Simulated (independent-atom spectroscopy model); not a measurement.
X-ray reflectivity of Fe / SiO₂

Calculated: specular X-ray reflectivity by Parratt recursion with Névot-Croce roughness and Henke factors; no beam divergence or background; θ is the grazing angle of incidence, not 2θ. Photon energy 6930.3 eV; layers from the top.

```
layer  density (g/cm³)  thickness (nm)  roughness of its top (nm)
   Fe             7.12            24.5                       0.56
 SiO₂              2.2       substrate                       0.45
```

```
θ (°)  log₁₀ R
  0.1    -0.01
 0.15    -0.01
  0.2    -0.01
 0.25    -0.02
  0.3    -0.02
 0.35    -0.04
  0.4    -0.11
 0.45    -1.38
  0.5    -0.85
 0.55    -1.41
  0.6    -2.03
 0.65    -1.50
  0.7    -1.88
 0.75    -3.06
  0.8    -2.13
 0.85    -2.11
  0.9    -2.79
 0.95    -3.15
    1    -2.52
 1.05    -2.63
  1.1    -3.48
 1.15    -3.42
  1.2    -2.91
 1.25    -3.07
  1.3    -3.99
 1.35    -3.76
  1.4    -3.28
 1.45    -3.44
  1.5    -4.36
 1.55    -4.15
  1.6    -3.63
 1.65    -3.76
  1.7    -4.64
 1.75    -4.56
  1.8    -3.98
 1.85    -4.07
  1.9    -4.87
 1.95    -5.02
    2    -4.32
 2.05    -4.36
  2.1    -5.06
 2.15    -5.55
  2.2    -4.67
 2.25    -4.65
  2.3    -5.24
 2.35    -6.19
  2.4    -5.03
 2.45    -4.94
  2.5    -5.43
 2.55    -7.10
```

The reflectivity stays below one half from 0.45° on. Away from its ends the grid shows 11 minima deeper than 0.02 in log₁₀ R, and log₁₀ R is -7.1 at 2.55°.
